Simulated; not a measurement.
FeNi$_{2}$C$_{2}$: settings compared

The input file (plane waves):

```yaml
crystal:
  lattice:
    - [0.0, 3.169583, 0.0]
    - [3.169583, 0.0, 0.0]
    - [1.584791, 1.584791, -3.806788]
  atoms:
    - { symbol: Ni, position: [0.75, 0.25, 0.5] }
    - { symbol: Ni, position: [0.25, 0.75, 0.5] }
    - { symbol: C, position: [0.375, 0.375, 0.25] }
    - { symbol: C, position: [0.625, 0.625, 0.75] }
    - { symbol: Fe, position: [0.0, 0.0, 0.0] }
  symmetry: { tolerance: 0.0003 }
kpoints:
  mp_grid: { grid: [6, 6, 6], shift: [0, 0, 0] }
magnetization:
  spin_polarized: false
scf:
  occupations: { method: fermi_dirac, width: 0.1148 }
hamiltonian:
  pseudopotentials: { kind: paw }
  xc: pbe
basis:
  ecutwfc: 420
output:
  forces: true
  stress: true
  eigenvalues: true
  write_density: true
  write_potential: true
  elf: true
  volumetric_format: npy
relax:
  max_steps: 40
  cell: {}
```

Launch command:

```bash
dft run input.yaml --threads 1 --pin off --max-ram 2560MiB --backend cpu --events-out ev --progress --plain --runs-dir out
```

Origin of the cell: a known structure type with other elements, at an estimated volume, so it need not be a known compound.

Output of this run (shortened):

```
SCF iter   1: F=—  HF=-16656.467160 eV  Δρ=1.83e-2  dr2=1.21e-1
SCF iter   2: F=—  HF=-16656.452797 eV  Δρ=8.64e-3  dr2=3.45e-2
SCF iter   3: F=—  HF=-16656.446179 eV  Δρ=3.84e-3  dr2=6.32e-3
SCF iter   4: F=—  HF=-16656.445158 eV  Δρ=8.30e-4  dr2=3.57e-4
SCF iter   5: F=—  HF=-16656.445087 eV  Δρ=3.16e-4  dr2=2.89e-5
SCF iter   6: F=—  HF=-16656.445088 eV  Δρ=9.96e-5  dr2=4.00e-6
SCF iter   7: F=—  HF=-16656.445088 eV  Δρ=5.70e-5  dr2=7.31e-7
SCF iter   8: F=-16656.445088 eV  HF=-16656.445088 eV  Δρ=1.82e-5  dr2=4.71e-8
relax step   1: F+E_penalty+E_count = -16656.445088 eV  Δ(F+E_penalty+E_count) = +0.000e0 eV  max|allowed force component| = 5.330e0 eV/Å  Δτ_max = 0.0000 Å  P = +54.292 GPa  Ω = 38.244 Å³  ( […]
relax step   2: F+E_penalty+E_count = -16657.370728 eV  Δ(F+E_penalty+E_count) = -9.256e-1 eV  max|allowed force component| = 4.376e0 eV/Å  Δτ_max = 0.0431 Å  P = +28.241 GPa  Ω = 39.983 Å³ […]
relax step   3: F+E_penalty+E_count = -16658.654482 eV  Δ(F+E_penalty+E_count) = -1.284e0 eV  max|allowed force component| = 9.887e-1 eV/Å  Δτ_max = 0.1917 Å  P = +7.962 GPa  Ω = 41.838 Å³  e […]
relax step   4: F+E_penalty+E_count = -16658.676091 eV  Δ(F+E_penalty+E_count) = -2.161e-2 eV  max|allowed force component| = 1.576e0 eV/Å  Δτ_max = 0.0328 Å  P = -1.114 GPa  Ω = 42.652 Å³  e […]
relax step   5: F+E_penalty+E_count = -16658.732141 eV  Δ(F+E_penalty+E_count) = -5.605e-2 eV  max|allowed force component| = 5.715e-1 eV/Å  Δτ_max = 0.0302 Å  P = +0.513 GPa  Ω = 42.468 Å³ […]
relax step   6: F+E_penalty+E_count = -16658.739090 eV  Δ(F+E_penalty+E_count) = -6.948e-3 eV  max|allowed force component| = 3.315e-3 eV/Å  Δτ_max = 0.0104 Å  P = -0.084 GPa  Ω = 42.658 Å³ […]
relax step   7: F+E_penalty+E_count = -16658.739115 eV  Δ(F+E_penalty+E_count) = -2.570e-5 eV  max|allowed force component| = 2.413e-4 eV/Å  Δτ_max = 0.0001 Å  P = -0.016 GPa  Ω = 42.650 Å³ […]
relax step   8: F+E_penalty+E_count = -16658.755828 eV  Δ(F+E_penalty+E_count) = -1.671e-2 eV  max|allowed force component| = 3.519e-3 eV/Å  Δτ_max = 0.0000 Å  P = +0.500 GPa  Ω = 42.650 Å³  stress off target by 6.59e-1 GPa […]
relax step   9: F+E_penalty+E_count = -16658.755903 eV  Δ(F+E_penalty+E_count) = -7.526e-5 eV  max|allowed force component| = 1.673e-3 eV/Å  Δτ_max = 0.0006 Å  P = +0.049 GPa  Ω = 42.729 Å³ […]
relax step  10: F+E_penalty+E_count = -16658.755888 eV  Δ(F+E_penalty+E_count) = +1.539e-5 eV  max|allowed force component| = 6.878e-5 eV/Å  Δτ_max = 0.0001 Å  P = -0.001 GPa  Ω = 42.737 Å³ […]
relax step  11: F+E_penalty+E_count = -16658.756064 eV  Δ(F+E_penalty+E_count) = -1.761e-4 eV  max|allowed force component| = 4.951e-5 eV/Å  Δτ_max = 0.0000 Å  P = -0.002 GPa  Ω = 42.737 Å³  stress off target by 5.60e-3 GPa […]
SCF 11 converged in 6 iterations: F = -16658.756064 eV  dr2 = 2.82e-12
basis re-selected at this cell: Δ(F+E_penalty+E_count) = -1.761e-4 eV, ΔP = -0.001 GPa vs the last step (what re-selecting the basis moved, of the pressure what is left beyond the Pulay corre […]
SCF converged after 6 iterations
Free energy (F): -16658.756064 eV
Harris-Foulkes:  -16658.756064 eV  (|F-HF|=0.00e0)
Internal energy: -16658.476778 eV  (E = F + TS)
E sigma→0 (E₀):  -16658.616421 eV
Entropy (-TS):   -0.279286 eV (-55.857 meV/atom)
Fermi energy:    18.421270 eV
--- Per-component energies (eV) ---
  E_band       = -720.094008
  E_kinetic    = 1094.089483
  E_local      = -9789.657682  (includes V_loc(G=0)·N_el)
  E_nonlocal   = 1545.419877
  E_hartree    = 4140.573204
  E_xc         = -384.150484
  E_vxc        = -490.664764  (∫ρ·V_xc dr)
  E_paw        = -4822.883908  (= ΣΔE_a)
  E_vpaw       = -1360.429537  (= ΣTr[D̂ρ^β])
  E_aug_tail   = 0.002126  (compensation charges beyond the density's cutoff)
  E_ewald      = -8441.869392
  E_smearing   = -0.279286  (= −TS)
  Σ components = -16658.756064   (vs F -16658.756064, Δ=0.00e0)
--- Forces (eV/Å), atoms counted from 1 ---
  atom   1  Ni    -0.000000     0.000000     0.000000
  atom   2  Ni     0.000000    -0.000000    -0.000000
  atom   3  C      0.000000     0.000000     0.000050
  atom   4  C     -0.000000    -0.000000    -0.000050
  atom   5  Fe     0.000000     0.000000     0.000000
  max |Σ_I F_I| component: 1.39e-17 eV/Å
--- Stress (GPa, compression-positive) ---
       -0.000031       0.000000      -0.000000
        0.000000      -0.000031      -0.000000
       -0.000000      -0.000000      -0.005600
  P = ⅓ Tr σ = -0.0019 GPa (-0.019 kbar)
--- Relaxed structure (9 steps of the walk, 9 accepted, 2 SCFs on fresh bases) ---
  F+E_penalty+E_count = -16658.756064 eV   max|allowed force component| = 4.951e-5 eV/Å   (the final SCF, on the basis selected at the relaxed cell)
  cell:  # Å, volume = 42.7374 Å³
    - [-7.194e-15, 3.331028, -2.187e-7]
    - [3.331028, -7.194e-15, -2.187e-7]
    - [1.665514, 1.665514, -3.851696]
  atoms:
    - { symbol: Ni, position: [0.750000, 0.250000, 0.500000] }
    - { symbol: Ni, position: [0.250000, 0.750000, 0.500000] }
    - { symbol: C, position: [0.406748, 0.406748, 0.186504] }
    - { symbol: C, position: [0.593252, 0.593252, 0.813496] }
    - { symbol: Fe, position: [1.822e-19, 1.822e-19, -3.645e-19] }
```

The same input was run again with these changes:

1. `hamiltonian.dispersion` default → d3bj; `hamiltonian.hubbard` default → { sites: [{ species: Fe, l: d, u_eff: 6.0 }], double_counting: fll }
2. `scf.algorithm` default → density_mixing; `scf.eigensolver.kind` default → davidson
3. `hamiltonian.hubbard` default → { sites: [{ species: Fe, l: d, u_eff: 6.0 }], double_counting: fll }
4. `scf.occupations.width` 0.1148 → 0.001; `basis.ecutwfc` 420 → "14.7 Ry"; `scf.convergence.dr2_threshold` default → 1.0e-06

```csv
run,end,SCF iterations,volume (Å³/atom),max force component (eV/Å),moment (μB),ΔE(σ→0) (meV/atom)
base,converged,79,8.55,0.000,–,0
1,converged,96,8.53,0.001,–,–
2,converged,81,8.55,0.000,–,0.00
3,converged,99,8.76,0.000,–,–
4,relaxation steps ran out,287,–,–,–,–
```

Energies are compared only where functional, datasets, charge and starting cell are the same.

Caveats of the base run: no spin polarisation, so a magnetic state may lie lower; the given cell is far from equilibrium, with atoms too close or a volume far off; the k mesh is coarse if the cell is a metal; the relaxation held the start's symmetry, so the end may be a saddle point.

Run 1: the relaxed geometry lies near a switch of the dispersion coefficients.

The base run took 37 s on 1 thread of Arm Neoverse V1, on a shared host, peak memory 0.36 GiB, from the program's own first density.
